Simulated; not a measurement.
# What settings do to one calculation: F started on a Se site next to F started on a Se site in zincblende MgSe, 32 atoms, charge 0

unnamed code (PAW, plane waves), atoms fixed. The base input:

```yaml
crystal:
  lattice:
    - [11.873860, 0.000000, 0.000000]
    - [0.000000, 11.873860, 0.000000]
    - [0.000000, 0.000000, 5.936930]
  atoms:
    - { symbol: Mg, position: [0.001342, 0.002911, 0.002366] }
    - { symbol: Mg, position: [0.002405, 0.496593, 0.989552] }
    - { symbol: Mg, position: [0.496964, 0.002757, 0.002539] }
    - { symbol: Mg, position: [0.504145, 0.502189, 0.997185] }
    - { symbol: Mg, position: [0.249960, 0.254588, 0.993428] }
    - { symbol: Mg, position: [0.249927, 0.744308, 0.989312] }
    - { symbol: Mg, position: [0.749648, 0.246764, 0.993462] }
    - { symbol: Mg, position: [0.752442, 0.751855, 0.001784] }
    - { symbol: Mg, position: [0.247911, 0.007442, 0.508394] }
    - { symbol: Mg, position: [0.252172, 0.504563, 0.510458] }
    - { symbol: Mg, position: [0.751520, 0.998560, 0.501712] }
    - { symbol: Mg, position: [0.748770, 0.504494, 0.505166] }
    - { symbol: Mg, position: [0.999224, 0.252169, 0.505211] }
    - { symbol: Mg, position: [0.995076, 0.749148, 0.484476] }
    - { symbol: Mg, position: [0.500922, 0.249926, 0.503533] }
    - { symbol: Mg, position: [0.496771, 0.749382, 0.498770] }
    - { symbol: Se, position: [0.122408, 0.130425, 0.246123] }
    - { symbol: Se, position: [0.124026, 0.619533, 0.250962] }
    - { symbol: Se, position: [0.627272, 0.125145, 0.241532] }
    - { symbol: Se, position: [0.375532, 0.879338, 0.254568] }
    - { symbol: Se, position: [0.871246, 0.376029, 0.242202] }
    - { symbol: Se, position: [0.875184, 0.872073, 0.248235] }
    - { symbol: Se, position: [0.378872, 0.119326, 0.747582] }
    - { symbol: Se, position: [0.380222, 0.622644, 0.752114] }
    - { symbol: Se, position: [0.871974, 0.125317, 0.744542] }
    - { symbol: Se, position: [0.875334, 0.628819, 0.754241] }
    - { symbol: Se, position: [0.125630, 0.378706, 0.740420] }
    - { symbol: Se, position: [0.119731, 0.872249, 0.759759] }
    - { symbol: Se, position: [0.626210, 0.372827, 0.759368] }
    - { symbol: Se, position: [0.624795, 0.879336, 0.746209] }
    - { symbol: F, position: [0.620390, 0.621387, 0.262476] }
    - { symbol: F, position: [0.375126, 0.372799, 0.245614] }
  symmetry: { detect: false }
kpoints:
  mp_grid: { grid: [1, 1, 1], shift: [0.25, 0.25, 0.25] }
hamiltonian:
  xc: pbesol
scf:
  occupations: { method: fermi_dirac, width: 0.01 }
output:
  forces: true
  eigenvalues: true
  stress: true
  populations: true
  eigenstates: { kpoints: [[0.25, 0.25, 0.25]], e_range: [-6.0, 6.0], localisation: true }
  write_density: true
  write_potential: true
  elf: true
  volumetric_format: npy
```

Command:

```sh
dft run in.yaml --threads 2 --pin off --max-ram 19000MiB --runs-dir r --events-out ev --progress --plain --backend cuda --devices 0, --max-vram 18GiB
```

It converged in 10 iterations and 3.2 s of wall time on one NVIDIA H100 with 2 processor threads, on a host shared with other runs; peak host memory 1.4 GiB; largest force component 1.41 eV/Å, pressure -0.66 GPa. The cutoff was the default, 420 eV. The base isn't a converged reference: it has few k points, and its atoms are unrelaxed. Each run below changes the keys shown and caps the iterations.

| run | changed | ending | iterations | free energy less the base (meV per atom) | rms change of forces (eV/Å) | change of pressure (GPa) | wall time (s, shared host) |
| --- | --- | --- | --- | --- | --- | --- | --- |
| 1 | mixing beta 0.4, max_iter 90, total_charge -2 | converged | 11 | other zero | 0.309 | 0.10 | 2.6 GPU |
| 2 | occupations gaussian, accuracy low (cutoff and grids as in the base), max_iter 90 | converged | 10 | 0.0 | 0.000 | 0.00 | 2 GPU |
| 3 | mixing beta 1.5, xc lda, max_iter 80 | refused | – | – | – | – | – |
| 4 | mixing algorithm anderson, occupations gaussian, max_iter 80 | converged | 10 | 0.0 | 0.000 | 0.00 | 2.8 GPU |
| 5 | n_extra_bands 1, max_iter 50 | converged | 10 | 0.0 | 0.000 | 0.00 | 2.5 GPU |
| 7 | xc lda, max_iter 100 | converged | 10 | other zero | 0.037 | -1.48 | 2 GPU |
| 8 | xc_grid 1 (2 is the default), max_iter 80 | converged | 10 | 0.0 | 0.000 | 0.00 | 2.7 GPU |
| 9 | initial_magnetization 8, max_iter 90, k points a 3×3×3 mesh centred on Γ | converged | 23 | -1.8 | 0.060 | -0.17 | 8.5 GPU |

«Other zero»: another functional, charge or dispersion term moves the zero of energy, so the difference says nothing of accuracy.

Runs with exact exchange count the iterations of all their loops.

Runs lost to time or memory, or doubtful for a known weakness of the program, are left out.

Problem. Which changes leave the result alone, and which of the same physical model moves the forces most?

Solution. The forces move by under 0.002 eV/Å in runs 2, 4, 5, 8. Run 9 (initial_magnetization 8, max_iter 90, k points a 3×3×3 mesh centred on Γ) moves them most among the runs with the same functional, charge and dispersion term, by 0.060 eV/Å.

Problem. Why did some runs give no result?

Solution. - run 3: invalid value for `scf.mixing.beta`: must be finite and in (0, 1]; got 1.5
